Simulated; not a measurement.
**How much do the gradients of Cs3Tl2Cl9 depend on the method?**

Cell: a computed structure from the Materials Project (it need not be an observed phase), atoms as given.

```cif
data_Cs3Tl2Cl9
_symmetry_space_group_name_H-M 'R-3c:H'
_symmetry_Int_Tables_number 167
_cell_length_a 12.9335
_cell_length_b 12.9335
_cell_length_c 18.5381
_cell_angle_alpha 90.000
_cell_angle_beta 90.000
_cell_angle_gamma 120.000
loop_
_atom_site_label
_atom_site_type_symbol
_atom_site_symmetry_multiplicity
_atom_site_Wyckoff_symbol
_atom_site_fract_x
_atom_site_fract_y
_atom_site_fract_z
Cs Cs 18 e 0.6712 0.6667 0.4167
Tl Tl 12 c 0.0000 0.0000 0.6492
Cl11 Cl 18 e 0.8439 0.0000 0.7500
Cl17 Cl 36 f 0.8270 0.8250 0.5890
```

One atom of each set is listed; the run and its k-mesh use a cell of 28 atoms with edges of 9.69, 9.69, 9.69 Å.

First run. Level of theory: DFT, PBE, plane waves and PAW, scalar-relativistic, 420 eV cutoff, Γ-centred 3×3×3 k-points, Fermi–Dirac smearing 0.02 eV.

```csv
site,V_zz (10²¹ V/m²),η
Cs,1.23,0.66
Tl,11.39,0.00
Cl11,-10.12,0.15
Cl17,18.22,0.08
```

Second run. The same atoms and settings, except that the functional is r2SCAN and the cutoff is 500 eV.

Question: Given the first result, estimate the second.

Answer: 

```tsv
site	V_zz	η	change of V_zz
Cs	1.28	0.59	+0.05
Tl	11.69	0.00	+0.30
Cl11	-9.63	0.16	+0.49
Cl17	17.58	0.08	-0.64
```

The largest change of V_zz is on Cl17, from 18.22 to 17.58. In per cent, |V_zz| changes by +4 on Cs, +3 on Tl, -5 to -3 on Cl (all sites that start above 0.5).

Spin–orbit coupling is left out, which by the program's warning shifts gradients at and beside heavy atoms such as Tl by some per cent, and by up to a factor of two.

Timing: of two timed runs behind this (inputs of 28 atoms), the shorter needed 3.8 min of wall time and the longer 4.7 min, on 2 threads of Intel Xeon at 2.5 GHz (Skylake/Cascade Lake). Launch command: `dft run input.yaml --threads 2 --pin off --max-ram 5120MiB --backend cpu --events-out ev --progress --plain --runs-dir out`. The hosts were shared, and the program was a development build.
